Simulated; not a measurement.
Starting cell, hypothetical WGe2 (fluorite type, space group Fm-3m):

```
WGe2
1.0
    0.00000     6.04841     6.04841
    3.02420     0.00000     3.02420
    3.02420     3.02420     0.00000
W Ge
2 4
Direct
  0.00000   0.00000   0.00000
  0.50000   0.00000   0.00000
  0.12500   0.25000   0.25000
  0.62500   0.25000   0.25000
  0.37500   0.75000   0.75000
  0.87500   0.75000   0.75000
```

A phonon eigenvector at L = (0.5, 0.0, 0.0) is frozen into this cell: atom i moves by Q times the vector below, so Q is the largest atomic displacement, in Å. The cell is held. (q is in reciprocal vectors of the primitive cell; the cell shown is doubled to hold the pattern.)

```csv
atom,x,y,z
W1,-0.533,0.533,0.533
W2,0.533,-0.533,-0.533
Ge3,0.577,-0.577,-0.577
Ge4,-0.577,0.577,0.577
Ge5,-0.577,0.577,0.577
Ge6,0.577,-0.577,-0.577
```

Method: PBEsol (plane waves to 420 eV, PAW, scalar-relativistic). k mesh 13×13×13 (Γ-centred), Fermi-Dirac smearing 0.05 eV. Energies are smeared free energies. With partly filled bands, energies and forces of such displacements shift with the k mesh and the smearing. Spin-orbit coupling is left out, though W is heavy. WGe2 is run without spin polarisation. WGe2 was placed on the fluorite prototype; in this space group it isn't among the measured cells at hand, so it is a hypothetical phase, unless it forms under other conditions. WGe2 was relaxed with its symmetry unable to fall. The zero of ΔE is the undisplaced structure.

Successive frames, forces in eV/Å:

```json
[
 {"frame": "Q = -0.550 Å", "ΔE (meV/cell)": "-186", "F on W1": "(0.177, -0.177, -0.177)", "F on W2": "(-0.177, 0.177, 0.177)", "F on Ge3": "(0.980, -0.980, -0.980)", "F on Ge4": "(-0.409, 0.409, 0.409)", "F on Ge5": "(-0.980, 0.980, 0.980)", "F on Ge6": "(0.409, -0.409, -0.409)"},
 {"frame": "Q = -0.440 Å", "ΔE (meV/cell)": "-557", "F on W1": "(0.249, -0.249, -0.249)", "F on W2": "(-0.249, 0.249, 0.249)", "F on Ge3": "(0.844, -0.844, -0.844)", "F on Ge4": "(-0.037, 0.037, 0.037)", "F on Ge5": "(-0.844, 0.844, 0.844)", "F on Ge6": "(0.037, -0.037, -0.037)"},
 {"frame": "Q = -0.330 Å", "ΔE (meV/cell)": "-641", "F on W1": "(0.486, -0.486, -0.486)", "F on W2": "(-0.486, 0.486, 0.486)", "F on Ge3": "(0.516, -0.516, -0.516)", "F on Ge4": "(0.298, -0.298, -0.298)", "F on Ge5": "(-0.516, 0.516, 0.516)", "F on Ge6": "(-0.298, 0.298, 0.298)"},
 {"frame": "Q = -0.220 Å", "ΔE (meV/cell)": "-413", "F on W1": "(0.601, -0.601, -0.601)", "F on W2": "(-0.601, 0.601, 0.601)", "F on Ge3": "(0.148, -0.148, -0.148)", "F on Ge4": "(0.430, -0.430, -0.430)", "F on Ge5": "(-0.148, 0.148, 0.148)", "F on Ge6": "(-0.430, 0.430, 0.430)"}
]
```

Q: What are the energy and the forces in the next frame, Q = -0.110 Å?

A: ΔE (meV/cell) = -119.

```csv
atom,Fx,Fy,Fz
W1,0.354,-0.354,-0.354
W2,-0.354,0.354,0.354
Ge3,-0.058,0.058,0.058
Ge4,0.219,-0.219,-0.219
Ge5,0.058,-0.058,-0.058
Ge6,-0.219,0.219,0.219
```

(A displaced cell: forces are minus the slopes of the energy, force constants its curvatures, and phonons follow from these.)
